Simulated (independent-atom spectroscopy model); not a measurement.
Model calculation of the specular X-ray reflectivity by Parratt recursion with Névot-Croce roughness and Henke factors; no beam divergence or background; θ is the grazing angle of incidence, not 2θ. Photon energy 17479.3 eV (λ = 0.7093 Å).

Question: A film of Nb₂O₅ lies on Si (density 2.33 g/cm³, roughness 0.16 nm). What thickness, density and surface roughness give this curve?

```
θ (°)  log₁₀ R
  0.1    -0.02
 0.15    -0.83
  0.2    -1.54
 0.25    -2.43
  0.3    -3.03
 0.35    -2.86
  0.4    -2.96
 0.45    -3.33
  0.5    -4.03
 0.55    -4.24
  0.6    -3.94
 0.65    -3.97
  0.7    -4.30
 0.75    -5.05
  0.8    -5.20
 0.85    -4.75
  0.9    -4.73
 0.95    -5.05
    1    -5.90
 1.05    -6.11
  1.1    -5.46
 1.15    -5.39
  1.2    -5.68
 1.25    -6.55
  1.3    -6.89
 1.35    -6.09
  1.4    -5.99
 1.45    -6.23
  1.5    -6.90
 1.55    -7.19
  1.6    -6.63
 1.65    -6.52
  1.7    -6.71
 1.75    -7.14
  1.8    -7.33
 1.85    -7.07
  1.9    -6.99
 1.95    -7.12
    2    -7.39
 2.05    -7.51
  2.1    -7.43
 2.15    -7.40
  2.2    -7.50
 2.25    -7.66
  2.3    -7.75
 2.35    -7.75
  2.4    -7.77
 2.45    -7.84
  2.5    -7.94
 2.55    -8.02
  2.6    -8.06
 2.65    -8.10
  2.7    -8.16
 2.75    -8.24
  2.8    -8.31
 2.85    -8.36
  2.9    -8.41
 2.95    -8.47
    3    -8.54
 3.05    -8.60
```

Answer: The curve was made with thickness 7.99 nm, density 4.1 g/cm³ and roughness 0.41 nm. In a fit the fringe spacing fixes the thickness, the fringe contrast, and the critical angle where the film's is the higher one, the density, and the decay at high angle the roughness. Three successive clear minima on this grid, from 1.55° to 2.05°, give λ/(2Δsin θ) ≈ 8.1 nm without a refraction correction.
